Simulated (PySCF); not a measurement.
A molecule has these computed properties:

- orbital gap (ωB97X/def2-TZVP, PySCF; gas phase, geometry PBE0-D3(BJ)/def2-SVP) = 11.42 eV
- dipole moment (PBE/def2-TZVP, PySCF; gas phase, geometry PBE0-D3(BJ)/def2-SVP) = 1.13 D
- highest occupied level (PBE/def2-TZVP, PySCF; gas phase, geometry PBE0-D3(BJ)/def2-SVP) = -6.01 eV
- mean static polarisability (ωB97X/def2-TZVP, PySCF; gas phase, geometry PBE0-D3(BJ)/def2-SVP) = 47.4 bohr³
- orbital gap (PBE/def2-TZVP, PySCF; gas phase, geometry PBE0-D3(BJ)/def2-SVP) = 4.10 eV
- mean static polarisability (PBE/def2-TZVP, PySCF; gas phase, geometry PBE0-D3(BJ)/def2-SVP) = 49.1 bohr³
- highest occupied level (ωB97X/def2-TZVP, PySCF; gas phase, geometry PBE0-D3(BJ)/def2-SVP) = -9.89 eV
- dipole moment (ωB97X/def2-TZVP, PySCF; gas phase, geometry PBE0-D3(BJ)/def2-SVP) = 1.27 D

### Question
Identify it.
(A) C2H3ClN2Si (SMILES Cl[SiH]1N=CC=N1)
(B) C3H6BNO (SMILES CB(C)OC#N)
(C) C3H4N2O (SMILES C1=NCN=CO1)
(D) CH5BF2O (SMILES CO.FBF)

### Answer
C, C3H4N2O (SMILES C1=NCN=CO1). The others differ: C2H3ClN2Si (SMILES Cl[SiH]1N=CC=N1) has dipole moment 2.37 D (ωB97X/def2-TZVP, PySCF) and dipole moment 2.03 D (PBE/def2-TZVP, PySCF); CH5BF2O (SMILES CO.FBF) has dipole moment 4.56 D (PBE/def2-TZVP, PySCF; gas phase, geometry B3LYP-D3(BJ)/def2-SVP) and orbital gap 6.63 eV (PBE/def2-TZVP, PySCF; gas phase, geometry B3LYP-D3(BJ)/def2-SVP); C3H6BNO (SMILES CB(C)OC#N) has orbital gap 5.72 eV (PBE/def2-TZVP, PySCF; gas phase, geometry B3LYP-D3(BJ)/def2-SVP) and highest occupied level -7.59 eV (PBE/def2-TZVP, PySCF; gas phase, geometry B3LYP-D3(BJ)/def2-SVP).
